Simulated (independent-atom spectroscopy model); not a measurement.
## NaMnF₄: microprobe k-ratios

Material: NaMnF₄, density 3.334 g/cm³ (from a cell in the Crystallography Open Database). Simulated microprobe data: single-scattering Monte Carlo (8000 tracks, Dirac elastic cross sections, Joy-Luo stopping), k-ratios against notional pure-element standards, absorption on the way out, no fluorescence or Coster-Kronig feeding. H to Be give no line. Absorption of lines under 1 keV comes from tables that are poor there, so their k-ratios are uncertain by tens of per cent; lines near an edge of the matrix are ill-defined too.

Beam 10 keV at normal incidence, take-off angle 40°.

```
 line  mass share (%)  k-ratio  k / mass fraction  escaping fraction  mean depth (nm)
Na Kα            14.9   0.0866               0.58               0.51              290
Mn Kα            35.7    0.308               0.86               1.00              150
 F Kα            49.4    0.268               0.54               0.44              300
```

Run: 0.32 s of CPU time on 1 thread of Intel(R) Xeon(R) Processor @ 2.60GHz (shared host), peak memory 0.87 GiB. The time includes the standards where they had not yet been cached.
